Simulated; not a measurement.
Total density of states per atom from plane-wave PAW PBEsol, in 0.25 eV bins, energy from the valence-band maximum:

```
E (eV) | states/eV/atom
    -7.85 |  0.00
    -7.60 |  0.00
    -7.35 |  0.00
    -7.10 |  0.00
    -6.85 |  0.00
    -6.60 |  0.00
    -6.35 | ## 0.06
    -6.10 | ##### 0.19
    -5.85 | ########## 0.36
    -5.60 | ########### 0.38
    -5.35 | ########### 0.40
    -5.10 | ################ 0.54
    -4.85 | ############# 0.45
    -4.60 | ########### 0.38
    -4.35 | ############ 0.41
    -4.10 | ####### 0.25
    -3.85 | ######## 0.29
    -3.60 | ############ 0.42
    -3.35 | ########### 0.37
    -3.10 | ########### 0.38
    -2.85 | ############# 0.46
    -2.60 | ############# 0.46
    -2.35 | ################ 0.55
    -2.10 | ################## 0.63
    -1.85 | ################### 0.68
    -1.60 | ##################### 0.74
    -1.35 | ######################### 0.86
    -1.10 | ############################## 1.05
    -0.85 | ###################### 0.75
    -0.60 | ############# 0.44
    -0.35 | ######### 0.32
    -0.10 | #### 0.15
     0.15 |  0.00
     0.40 |  0.00
     0.65 |  0.00
     0.90 |  0.00
     1.15 |  0.00
     1.40 |  0.00
     1.65 |  0.00
     1.90 |  0.00
     2.15 |  0.00
     2.40 |  0.00
     2.65 |  0.00
     2.90 |  0.00
     3.15 |  0.00
     3.40 |  0.00
     3.65 |  0.01
     3.90 |  0.01
     4.15 | # 0.02
     4.40 | # 0.03
     4.65 | ### 0.09
     4.90 | ##### 0.17
     5.15 | ######### 0.30
     5.40 | ############# 0.47
     5.65 | ############### 0.51
     5.90 | ############### 0.51
     6.15 | ############ 0.40
     6.40 | ########### 0.38
     6.65 | ########## 0.34
     6.90 | ######### 0.31
     7.15 | ######## 0.28
     7.40 | ####### 0.25
     7.65 | ######## 0.29
     7.90 | ############### 0.51
     8.15 | ########### 0.37
```

### Question
Which compound is it?
A. Al2GaN3, Cm (Pearson symbol mS24)
B. Al2Cu, I4/mcm (Al on 8h, Cu on 4a)
C. AlN, rock salt
D. Cu3N, Pm-3m (N on 1a, Cu on 3d)

### Answer
A, Al2GaN3, Cm (Pearson symbol mS24). Top 1 eV of the valence band: N 2p 89 %. Bottom 1 eV of the conduction band: N 2s 40 %, Ga 4s 18 %, Al 3s 14 %, N 2p 14 %, Al 3p 7 %, Ga 4p 5 %. Projections are on Löwdin-orthogonalised atomic valence shells; empty p or d shells of many metals are not among them.

The first step of the workflow began from a Materials Project structure, measured or hypothetical; the Crystallography Open Database copy checked does not list it. With Al and Ga taken as one species the cell has the higher symmetry P6_3mc, so it may be an ordered model of a mixed-site phase. Whether it is the stable phase at ambient conditions was not checked. The cell was relaxed with PBEsol under the symmetry of its start; of distortions, only those at the zone centre were tested. Spin–orbit coupling is left out wherever it is not named.

Potentials: the later of the program's two PAW sets.
